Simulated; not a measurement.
## ZnO4 and its competing phases

Theory: DFT PBE, scalar-relativistic, plane waves, PAW. All cells share a 420 eV cutoff and Γ-centred k meshes spaced about 0.3 Å⁻¹ or finer (0.25 for metals, 2π included). Spin is collinear in cells that carry moments; the others ran without spin or lost their moments.

Energies over the elements count from the elements' standard structures at the same level (O₂ as a molecule), with no fitted energy shifts.

All energies are static (0 K, no zero-point motion). Weakly bound directions are ill-defined at this level, which has no dispersion term (ZnO4 P2_1/c). Another magnetic order may lie lower.

The competitors are the elements and 3 reference phases of this chemical system (from databases or known types: Zn5O12, ZnO, ZnO2), relaxed at the same level; other known phases may be missing.

The candidate was reached from: a cell proposed by chemical analogy.

```xyz
10
Lattice="6.1343 0.0000 0.0000 0.0000 4.8429 0.0000 -1.3692 0.0000 4.6325" Properties=species:S:1:pos:R:3 pbc="T T T"
Zn   -0.6846    2.4215    2.3163
Zn    0.0000    0.0000    0.0000
O    -0.3597    4.3475    1.8939
O     5.1249    0.4954    2.7386
O     5.8095    1.9261    0.4223
O    -1.0443    2.9169    4.2102
O     2.6573    0.3521    0.2956
O     2.1079    4.4908    4.3369
O     2.7925    2.7735    2.0206
O     1.9727    2.0694    2.6119
```

Task: Into what would it decompose?

Result: Its formation energy is -0.306 eV/atom. The lowest competing mixture at this composition is this:

| phase | space group | source | share of atoms | ΔE_f (eV/atom) |
| --- | --- | --- | --- | --- |
| O₂ gas | - | element | 0.6000 | 0.000 |
| ZnO | P6_3mc (No. 186) | COD | 0.4000 | -1.424 |

The mixture lies at -0.570 eV/atom, and the candidate lies 0.26 eV/atom above it. The candidate matches no cell in the subsets of the Crystallography Open Database and the Materials Project at hand. Such a cell could exist only far from equilibrium. It holds O–O pairs (shortest 1.23 Å, as in O₂). It carries parallel moments up to 0.5 μB.
